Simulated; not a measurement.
## BeCo, first-principles data

BeCo:
```cif
data_BeCo
_chemical_formula_sum 'Be1 Co1'
_space_group_name_H-M_alt 'P 1'
_space_group_IT_number 1
_cell_length_a 2.57277
_cell_length_b 2.57277
_cell_length_c 2.57277
_cell_angle_alpha 90.000
_cell_angle_beta 90.000
_cell_angle_gamma 90.000
loop_
_space_group_symop_operation_xyz
  'x, y, z'
loop_
_atom_site_label
_atom_site_type_symbol
_atom_site_fract_x
_atom_site_fract_y
_atom_site_fract_z
_atom_site_occupancy
Be1 Be 0.00000 0.00000 0.00000 1
Co1 Co 0.50000 0.50000 0.50000 1
```
The run is spin-polarised; directions of the spins, atom by atom: 0 ↑.

Space group Pm-3m (No. 221), CsCl type; conventional cell a = 2.5728 Å, b = 2.5728 Å, c = 2.5728 Å, α = 90.00°, β = 90.00°, γ = 90.00°.

Method: DFT-r²SCAN with PAW potentials. Structure relaxed to zero pressure with the same functional. Other levels are named where they apply.

### Cell and energy

```yaml
volume_per_atom: 8.51 Å³
density: 6.63 g/cm³
Formation energy from the elements (no fitted shifts): -0.18 eV/atom
```

### Electronic structure

```yaml
electronic_character: metallic (no gap)
Density of states at the Fermi level: 0.86 states/eV per atom (mean over ±0.08 eV)
```

### Magnetism

```yaml
magnetic_order: ferromagnetic
net_moment: 0.23 μB per atom
```

### Mechanics

```yaml
Bulk modulus (Birch–Murnaghan fit): 206 GPa
Pressure derivative B′: 4.7
```

### Charges

```yaml
bader_charges: Be +1.56, Co -1.56 e
```

The workflow started from an entry of the Crystallography Open Database (COD). Whether it is the stable phase at ambient conditions was not checked. Symmetry was held in the r²SCAN relaxation; whether a distortion lowers the energy is not shown. Spin order of the final state: ferromagnetic, chosen from 3 collinear starts compared on coarse meshes (ties went to the first, and starts can fall back to one state), not a proven ground state. Other orbital occupations within this spin state were not tried. For itinerant 3d metals, meta-GGAs of the SCAN family and hybrids are commonly reported to give too large moments. The references are the lowest solids computed at this level, not always the standard phases.

Potentials: the later of the program's two PAW sets.
